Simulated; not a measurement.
# How settings move the G0W0 gap of RbScS₂ (R-3m)

A 4-atom cell of RbScS₂ from a published structure, relaxed with r2SCAN; one-shot G0W0 without spin-orbit coupling. Spin-unpolarised calculation; the starting structure is a published one, and the numbers are computed.

```cif
data_structure
_symmetry_space_group_name_H-M 'R-3m:H'
_symmetry_Int_Tables_number 166
_cell_length_a 3.8510
_cell_length_b 3.8510
_cell_length_c 22.7524
_cell_angle_alpha 90.000
_cell_angle_beta 90.000
_cell_angle_gamma 120.000
_cell_volume 292.21
loop_
_atom_site_label
_atom_site_type_symbol
_atom_site_symmetry_multiplicity
_atom_site_Wyckoff_symbol
_atom_site_fract_x
_atom_site_fract_y
_atom_site_fract_z
_atom_site_occupancy
Rb1 Rb 3 a 0.00000 0.00000 0.00000 1
Sc1 Sc 3 b 0.66667 0.33333 0.83333 1
S1 S 6 c 0.33333 0.66667 0.89444 1
```

Gaps are read over the mesh points alone. G0W0 here is at a finite number of bands, screening cutoff and k mesh, not at the basis limit.
```json
{"start": "PBE", "potentials": "PAW", "frequency model": "contour deformation", "mesh": "4×4×4", "empty bands": "221", "screening cutoff (eV)": "100", "Kohn-Sham gap (eV)": "1.75", "G0W0 gap (eV)": "3.25"}
{"start": "PBE", "potentials": "PAW", "frequency model": "contour deformation", "mesh": "4×4×4", "empty bands": "534", "screening cutoff (eV)": "180", "Kohn-Sham gap (eV)": "1.75", "G0W0 gap (eV)": "3.33"}
{"start": "PBE", "potentials": "PAW", "frequency model": "contour deformation", "mesh": "4×4×4", "empty bands": "1036", "screening cutoff (eV)": "260", "Kohn-Sham gap (eV)": "1.75", "G0W0 gap (eV)": "3.36"}
{"start": "HSE06", "potentials": "PAW", "frequency model": "contour deformation", "mesh": "4×4×4", "empty bands": "534", "screening cutoff (eV)": "180", "Kohn-Sham gap (eV)": "2.80", "G0W0 gap (eV)": "3.73"}
{"start": "r2SCAN", "potentials": "PAW", "frequency model": "contour deformation", "mesh": "4×4×4", "empty bands": "534", "screening cutoff (eV)": "180", "Kohn-Sham gap (eV)": "2.12", "G0W0 gap (eV)": "3.51"}
{"start": "PBE0", "potentials": "PAW", "frequency model": "contour deformation", "mesh": "4×4×4", "empty bands": "534", "screening cutoff (eV)": "180", "Kohn-Sham gap (eV)": "3.51", "G0W0 gap (eV)": "3.96"}
{"start": "PBE", "potentials": "PAW", "frequency model": "Godby-Needs pole", "mesh": "4×4×4", "empty bands": "534", "screening cutoff (eV)": "180", "Kohn-Sham gap (eV)": "1.75", "G0W0 gap (eV)": "3.35"}
{"start": "PBE", "potentials": "PAW", "frequency model": "contour deformation", "mesh": "6×6×6", "empty bands": "158", "screening cutoff (eV)": "80", "Kohn-Sham gap (eV)": "1.76", "G0W0 gap (eV)": "3.22"}
{"start": "PBE", "potentials": "norm-conserving", "frequency model": "contour deformation", "mesh": "4×4×4", "empty bands": "534", "screening cutoff (eV)": "180", "Kohn-Sham gap (eV)": "1.76", "G0W0 gap (eV)": "3.32"}
```

Over the mesh points the PBE gap of 1.75 eV becomes a quasiparticle gap of 3.36 eV (Γ to F), a change of +1.61 eV. Renormalisation factors Z lie between 0.68 and 0.75.

Raising bands and cutoff together moves the gap by +0.08 eV (100 to 180 eV), then +0.03 eV (180 to 260 eV); the last step is small, which bounds nothing strictly. Starting from HSE06 (2.80 eV against PBE's 1.75 eV) gives 3.73 eV, +0.40 eV from G0W0@PBE at the same screening cutoff. Starting from r2SCAN (2.12 eV against PBE's 1.75 eV) gives 3.51 eV, +0.18 eV from G0W0@PBE at the same screening cutoff. Starting from PBE0 (3.51 eV against PBE's 1.75 eV) gives 3.96 eV, +0.63 eV from G0W0@PBE at the same screening cutoff. The Godby-Needs plasmon pole differs from contour deformation by +0.02 eV. Norm-conserving potentials (wave cutoff 1061 eV against 420 eV) shift the quasiparticle gap by -0.01 eV and the PBE gap by +0.01 eV. r2SCAN runs take a wave cutoff of 500 eV.

The program warns that the k mesh is coarse for exact exchange in some of these runs, so their gaps aren't converged.

Time and hardware: 9 timed runs behind this (inputs of 4 atoms) needed 20 to 68 s of wall time each (median 52 s), on one NVIDIA H100 GPU, with 2 threads of AMD EPYC 7R13 (Zen 3). The hosts were shared, and the program was a development build.
